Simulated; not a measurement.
PaAuGe (BaPtSb-type structure)

Level of theory: DFT, PBEsol, scalar-relativistic, collinear spin; plane waves to 420 eV with PAW datasets, 8×8×8 k-mesh, Gaussian smearing of 0.05 eV. The datasets are the program's generated set soft_2.

```
Pa Au Ge
1.0
     4.31210    0.00000    0.00000
    -2.15605    3.73439    0.00000
     0.00000    0.00000    3.83397
Pa Au Ge
1 1 1
Direct
  0.00000 0.00000 0.00000
  0.66667 0.33333 0.50000
  0.33333 0.66667 0.50000
```

This is a trial structure made by placing the elements on a prototype's sites, so it needn't be the stable form.

Magnetic state: non-magnetic, site spin moments none.

The cell above was scaled in volume, and shape and atoms were relaxed at each volume within its symmetry. Energies are counted from the cell above.

Cell and atoms are those of this level's equilibrium.

| V (Å³/atom) | ΔE (meV/atom) | P from the stress (GPa) |
| --- | --- | --- |
| 19.756 | 14.77 | 6.01 |
| 20.168 | 3.52 | 2.84 |
| 20.579 | 0.00 | -0.04 |
| 20.991 | 3.36 | -2.57 |
| 21.403 | 12.89 | -4.83 |

**Question.** Do the energies and the pressures agree? Compare −ΔE/ΔV between neighbouring points (1 meV/Å³ = 0.1602 GPa) with the mean of their pressures.

**Answer.** 
| interval (Å³/atom) | −ΔE/ΔV (GPa) | mean P (GPa) |
| --- | --- | --- |
| 19.76 to 20.17 | 4.4 | 4.4 |
| 20.17 to 20.58 | 1.4 | 1.4 |
| 20.58 to 20.99 | -1.3 | -1.3 |
| 20.99 to 21.40 | -3.7 | -3.7 |
They differ by 0.05 GPa at most.

**Question.** What do the two routes give for V0, B0 and B0′?

**Answer.** A third-order Birch–Murnaghan fit of the energies: V0 = 20.58 Å³/atom, B0 = 134 GPa, B0′ = 4.7. A polynomial of P in ln V, with B = −dP/d ln V at P = 0: V0 = 20.58 Å³/atom, B0 = 135 GPa, B0′ = 4.8.

Gaps on the mesh from the smallest volume to the largest (eV): 0.01, metal, metal, metal, metal.

B0·V0 = 134.1 GPa × 20.58 Å³ = 17.22 eV/atom sets the scale: near the minimum ΔE ≈ ½ B0 V0 x², with x = V/V0 − 1, and a pressure of 1.3 GPa squeezes the volume by about 1 %. At the ends of the curve: x = −4.0 % predicts 13.7 meV/atom and the run gives 14.8; x = +4.0 % predicts 13.9 meV/atom and the run gives 12.9. The lopsidedness is anharmonic: atoms resist being pushed together more than being pulled apart.

Spin–orbit coupling, which matters for such heavy elements, is left out. The run wasn't fully tested for a lower electronic state. The starting moments died out; a magnetic state reached from other starts isn't excluded.
